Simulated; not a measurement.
CdPS₃: vacancy hop by nudged elastic band

Launch command:

```bash
dft run input.yaml --threads 4 --pin off --max-ram 8192MiB --backend cpu --events-out ev --progress --plain --runs-dir out
```

Input:

```yaml
crystal:
  lattice:
    - [3.108083, 5.383356, 0.0]
    - [-6.216166, 10.766712, 0.0]
    - [-3.108083, 1.794449, 6.488493]
  atoms:
    - { symbol: Cd, position: [0.3323373, 0.16789319, 0.98835328] }
    - { symbol: Cd, position: [0.67087735, 0.32897822, 0.00991045] }
    - { symbol: P, position: [0.04835011, 0.44900372, 0.16275057] }
    - { symbol: P, position: [0.94412956, 0.05893688, 0.82786374] }
    - { symbol: S, position: [0.76368137, 0.06754918, 0.26078793] }
    - { symbol: S, position: [0.09752501, 0.25294789, 0.25669614] }
    - { symbol: S, position: [0.23313019, 0.43011098, 0.74360314] }
    - { symbol: S, position: [0.90369643, 0.24074179, 0.74397536] }
    - { symbol: S, position: [0.60641468, 0.07873629, 0.7417357] }
    - { symbol: Cd, position: [0.33258706, 0.670439, 0.99013452] }
    - { symbol: Cd, position: [0.67376019, 0.82831436, 0.006988] }
    - { symbol: P, position: [0.04774143, 0.94378999, 0.17341055] }
    - { symbol: P, position: [0.94464143, 0.5592453, 0.8220927] }
    - { symbol: S, position: [0.76592875, 0.56981129, 0.2597152] }
    - { symbol: S, position: [0.09684429, 0.75208809, 0.262853] }
    - { symbol: S, position: [0.39323415, 0.91687625, 0.26167582] }
    - { symbol: S, position: [0.2271468, 0.93203875, 0.73671772] }
    - { symbol: S, position: [0.90979091, 0.74330793, 0.74148766] }
    - { symbol: S, position: [0.60219331, 0.58397231, 0.74144665] }
kpoints:
  mp_grid: { grid: [3, 2, 2] }
magnetization:
  spin_polarized: false
scf:
  occupations: { method: cold, width: 0.15 }
hamiltonian:
  pseudopotentials: { kind: paw }
  xc: pbe
basis:
  ecutwfc: 420
neb:
  images: 3
  relax_end_points: true
  climbing: true
  f_tol: 0.05
  max_iterations: 40
  order_check: false
  final_atoms:
    - { symbol: Cd, position: [0.3323373, 0.16789319, 0.98835328] }
    - { symbol: Cd, position: [0.67087735, 0.32897822, 0.00991045] }
    - { symbol: P, position: [0.04835011, 0.44900372, 0.16275057] }
    - { symbol: P, position: [0.94412956, 0.05893688, 0.82786374] }
    - { symbol: S, position: [0.76368137, 0.06754918, 0.26078793] }
    - { symbol: S, position: [0.09752501, 0.25294789, 0.25669614] }
    - { symbol: S, position: [0.39682353, 0.42069267, 0.26131559] }
    - { symbol: S, position: [0.90369643, 0.24074179, 0.74397536] }
    - { symbol: S, position: [0.60641468, 0.07873629, 0.7417357] }
    - { symbol: Cd, position: [0.33258706, 0.670439, 0.99013452] }
    - { symbol: Cd, position: [0.67376019, 0.82831436, 0.006988] }
    - { symbol: P, position: [0.04774143, 0.94378999, 0.17341055] }
    - { symbol: P, position: [0.94464143, 0.5592453, 0.8220927] }
    - { symbol: S, position: [0.76592875, 0.56981129, 0.2597152] }
    - { symbol: S, position: [0.09684429, 0.75208809, 0.262853] }
    - { symbol: S, position: [0.39323415, 0.91687625, 0.26167582] }
    - { symbol: S, position: [0.2271468, 0.93203875, 0.73671772] }
    - { symbol: S, position: [0.90979091, 0.74330793, 0.74148766] }
    - { symbol: S, position: [0.60219331, 0.58397231, 0.74144665] }
```

Origin of the cell: a database entry, scaled a little.

The cell is 1×2×1 cells of CdPS3 with one S taken out; atom 7 (S) hops into the empty site, 3.75 Å away before the end points are relaxed. All atoms were shaken by about 0.02 Å first.

Output (shortened):

```
Warning: neb: disabling space-group detection — the band's intermediate images generally break the endpoint symmetry, so no spatial operation reduces the k-mesh or symmetrises the density, ex […]
Pseudopotentials: kind: paw
Pseudopotential: Cd, paw, valence charge 20, recommended cutoff 420 eV (normal), Cd.paw
Pseudopotential: P, paw, valence charge 5, recommended cutoff 420 eV (normal), P.paw
Pseudopotential: S, paw, valence charge 6, recommended cutoff 420 eV (normal), S.paw
Functional definition: PBE
  exchange = pbe_x(kappa = kappa, mu = beta*pi^2/3)
  correlation = pbe_c(beta = beta)
parallel-image band execution: 3 concurrent image workers
NEB image 0
Crystal: 19 atoms, lattice volume = 434.260 Å³
Basis set: ecut = 420 eV, 8533 PW (Γ), exchange–correlation on 90×180×100 points (8 copies of the dense FFT grid, shifted against one another)
[… 9 lines left out …]
Initial density: superposition of atomic densities (neutral atoms: chi_scale 0, normalization atom), corrected by the library's trained network
Functional: x = pbe(κ = 0.804, μ = 0.219515), c = pbe(β = 0.066725)
SCF iter   1: F=—  HF=-45969.985525 eV  Δρ=2.18e-3  dr2=2.82e-2
SCF iter   2: F=—  HF=-45969.979230 eV  S|Δr|=    0.00e0  Δρ=1.16e-3  dr2=8.26e-3
SCF iter   3: F=—  HF=-45969.978758 eV  S|Δr|=    0.00e0  Δρ=4.85e-4  dr2=1.22e-3
[… 2 lines left out …]
SCF iter   6: F=—  HF=-45969.979093 eV  S|Δr|=    0.00e0  Δρ=1.75e-5  dr2=3.10e-6
SCF iter   7: F=—  HF=-45969.979094 eV  S|Δr|=    0.00e0  Δρ=6.51e-6  dr2=3.81e-7
SCF iter   8: F=-45969.979094 eV  HF=-45969.979094 eV  S|Δr|=    0.00e0  Δρ=2.49e-6  dr2=6.68e-8
NEB iter   1: max|band force component| = 2.483e0 eV/Å  barrier→ = 3.9160 eV  barrier← = 3.8220 eV  Δτ_max = 0.2000 Å  (55 SCF iters)
NEB iter   2: max|band force component| = 1.999e0 eV/Å  barrier→ = 3.1917 eV  barrier← = 3.0976 eV  Δτ_max = 0.2000 Å  (32 SCF iters)
NEB iter   3: max|band force component| = 2.569e0 eV/Å  barrier→ = 2.4711 eV  barrier← = 2.3771 eV  Δτ_max = 0.1011 Å  (30 SCF iters)
NEB iter   4: max|band force component| = 7.507e-1 eV/Å  barrier→ = 2.0521 eV  barrier← = 1.9580 eV  Δτ_max = 0.1288 Å  (26 SCF iters)
NEB iter   5: max|band force component| = 5.482e-1 eV/Å  barrier→ = 1.8344 eV  barrier← = 1.7403 eV  Δτ_max = 0.0970 Å  (25 SCF iters)
NEB iter   6: max|band force component| = 2.504e0 eV/Å  barrier→ = 1.8042 eV  barrier← = 1.7102 eV  CI = image 1  Δτ_max = 0.2000 Å  (25 SCF iters)
NEB iter   7: max|band force component| = 1.654e0 eV/Å  barrier→ = 2.3059 eV  barrier← = 2.2118 eV  CI = image 1  Δτ_max = 0.1991 Å  (31 SCF iters)
NEB iter   8: max|band force component| = 5.425e-1 eV/Å  barrier→ = 2.6541 eV  barrier← = 2.5600 eV  CI = image 1  Δτ_max = 0.1998 Å  (30 SCF iters)
NEB iter   9: max|band force component| = 6.153e-1 eV/Å  barrier→ = 2.5754 eV  barrier← = 2.4813 eV  CI = image 1  Δτ_max = 0.1001 Å  (29 SCF iters)
NEB iter  10: max|band force component| = 2.529e-1 eV/Å  barrier→ = 2.5348 eV  barrier← = 2.4407 eV  CI = image 1  Δτ_max = 0.1166 Å  (27 SCF iters)
[… 12 lines left out …]
NEB iter  23: max|band force component| = 1.071e-1 eV/Å  barrier→ = 2.1291 eV  barrier← = 2.0350 eV  CI = image 1  Δτ_max = 0.0500 Å  (23 SCF iters)
NEB iter  24: max|band force component| = 1.173e-1 eV/Å  barrier→ = 2.1298 eV  barrier← = 2.0357 eV  CI = image 1  Δτ_max = 0.0504 Å  (23 SCF iters)
NEB iter  25: max|band force component| = 1.011e-1 eV/Å  barrier→ = 2.1179 eV  barrier← = 2.0238 eV  CI = image 1  Δτ_max = 0.0499 Å  (23 SCF iters)
NEB iter  26: max|band force component| = 1.324e-1 eV/Å  barrier→ = 2.1113 eV  barrier← = 2.0172 eV  CI = image 1  Δτ_max = 0.0499 Å  (23 SCF iters)
NEB iter  27: max|band force component| = 1.344e-1 eV/Å  barrier→ = 2.1018 eV  barrier← = 2.0077 eV  CI = image 1  Δτ_max = 0.0498 Å  (24 SCF iters)
NEB iter  28: max|band force component| = 1.166e-1 eV/Å  barrier→ = 2.0912 eV  barrier← = 1.9972 eV  CI = image 1  Δτ_max = 0.0499 Å  (24 SCF iters)
NEB iter  29: max|band force component| = 5.911e-2 eV/Å  barrier→ = 2.0830 eV  barrier← = 1.9889 eV  CI = image 1  Δτ_max = 0.0547 Å  (25 SCF iters)
NEB iter  30: max|band force component| = 8.181e-2 eV/Å  barrier→ = 2.0869 eV  barrier← = 1.9928 eV  CI = image 1  Δτ_max = 0.0275 Å  (24 SCF iters)
NEB iter  31: max|band force component| = 5.861e-2 eV/Å  barrier→ = 2.0871 eV  barrier← = 1.9930 eV  CI = image 1  Δτ_max = 0.0321 Å  (21 SCF iters)
NEB iter  32: max|band force component| = 4.723e-2 eV/Å  barrier→ = 2.0854 eV  barrier← = 1.9914 eV  CI = image 1  Δτ_max = 0.0000 Å  (23 SCF iters)
--- NEB band (5 images, 32 band iterations, 866 SCF iterations, 106 more in tests of the images' electronic states and relaxations of end points) ---
  forward barrier  = 2.085439 eV
  backward barrier = 1.991364 eV
  lagrangian_above_aufbau_ev (what the smearing adds, to first order; not taken off the barriers): saddle image +0.000000 eV, end points -0.000000 and -0.000000 eV
  climbing image's point = of an order that was not read
  energies are F+E_penalty+E_count in eV, relative to image 0
  image     s (Å)  Δ vs image 0  max|band force component| (eV/Å)
      0    0.0000      0.000000                                 —
  *   1    3.3605      2.085439                          4.723e-2
      2    5.4640      0.904668                          1.802e-2
      3    7.5675      0.780916                          1.558e-2
      4    9.6710      0.094075                                 —
```

The converged band:

```csv
image,path over all atoms (Å),ΔF (eV),S x,y,z (Å)
0,0.00,0.000,-4.25,7.26,4.89
1,3.36,2.085,-4.08,7.03,3.72
2,5.46,0.905,-2.96,6.90,2.49
3,7.57,0.781,-2.45,7.14,1.85
4,9.67,0.094,-2.18,7.14,1.63
```

Highest image (1), forces in eV/Å:

```xyz
19
Lattice="3.108 5.383 0.000 -6.216 10.767 0.000 -3.108 1.794 6.488" Properties=species:S:1:pos:R:3:forces:R:3 pbc="T T T" image=1
Cd   -2.552    5.647    5.168    0.006    0.001   -0.006
Cd    0.497    7.586    0.418    0.010    0.002    0.003
P    -3.599    5.609    1.707   -0.009    0.013   -0.022
P     0.255    7.357    5.351    0.011    0.014   -0.012
S     0.713    4.990    1.027    0.013   -0.005    0.005
S    -2.271    4.072    2.117    0.013   -0.008    0.005
S    -4.081    7.034    3.721   -0.042    0.006    0.055
S    -0.922    8.970    4.875   -0.014   -0.008    0.007
S    -0.186    5.704    4.295    0.003    0.000   -0.007
Cd   -6.052   10.791    5.794    0.001    0.021    0.012
Cd   -3.637   12.187    1.255   -0.010   -0.009    0.018
P    -6.537   10.558    1.012   -0.021   -0.020    0.013
P    -2.557   12.553    5.328    0.044   -0.016   -0.061
S    -2.362   10.028    1.694   -0.013   -0.014    0.003
S    -5.463    8.932    1.589    0.008    0.010   -0.007
S    -6.046   12.214    2.070    0.000    0.004    0.003
S    -7.074   13.169    5.233   -0.003   -0.007   -0.008
S    -3.917   14.041    4.807    0.005   -0.014   -0.003
S    -3.641   10.738    4.902   -0.003    0.028    0.002
```

Barrier of this path: 2.09 eV forwards, 1.99 eV backwards, after 32 band iterations.

Caveats: the k mesh is coarse if the cell is a metal; a small cell with a neutral vacancy and no spin, whose shape can make like sites unlike; the cell is held at a rescaled volume, and strain moves barriers; the hop was drawn among near neighbours and need not be the easiest path; few images and a loose tolerance, and neither the top nor the ends were tested for their order.

Time: 27 min on 4 threads of Arm Neoverse V1 (shared host), peak memory 2.2 GiB, from the program's own first density.
